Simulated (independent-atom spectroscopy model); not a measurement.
# X-ray reflectivity of Ru / Si

Simulated: specular X-ray reflectivity by Parratt recursion with Névot-Croce roughness and Henke factors; no beam divergence or background; θ is the grazing angle of incidence, not 2θ. Photon energy 8047.8 eV; layers from the top.

```csv
layer,density (g/cm³),thickness (nm),roughness of its top (nm)
Ru,10.85,2.01,0.57
Si,2.33,substrate,0.67
```

(θ (°), log₁₀ R): (0.100, -0.02), (0.150, -0.03), (0.200, -0.06), (0.250, -0.42), (0.300, -0.66), (0.350, -0.85), (0.400, -1.00), (0.450, -1.13), (0.500, -1.26), (0.550, -1.38), (0.600, -1.49), (0.650, -1.60), (0.700, -1.71), (0.750, -1.82), (0.800, -1.92), (0.850, -2.03), (0.900, -2.14), (0.950, -2.24), (1.000, -2.35), (1.050, -2.46), (1.100, -2.58), (1.150, -2.69), (1.200, -2.81), (1.250, -2.93), (1.300, -3.05), (1.350, -3.18), (1.400, -3.31), (1.450, -3.44), (1.500, -3.58), (1.550, -3.72), (1.600, -3.86), (1.650, -4.01), (1.700, -4.17), (1.750, -4.33), (1.800, -4.49), (1.850, -4.66), (1.900, -4.84), (1.950, -5.01), (2.000, -5.18), (2.050, -5.35), (2.100, -5.51), (2.150, -5.65), (2.200, -5.77), (2.250, -5.86), (2.300, -5.94), (2.350, -6.00), (2.400, -6.06), (2.450, -6.11), (2.500, -6.16), (2.550, -6.21), (2.600, -6.27), (2.650, -6.33), (2.700, -6.40), (2.750, -6.47), (2.800, -6.55), (2.850, -6.63), (2.900, -6.72), (2.950, -6.82), (3.000, -6.92), (3.050, -7.02)

The reflectivity stays below one half from 0.25° on. Away from its ends the grid shows no minima deeper than 0.02 in log₁₀ R, and log₁₀ R is -7.0 at 3.05°.
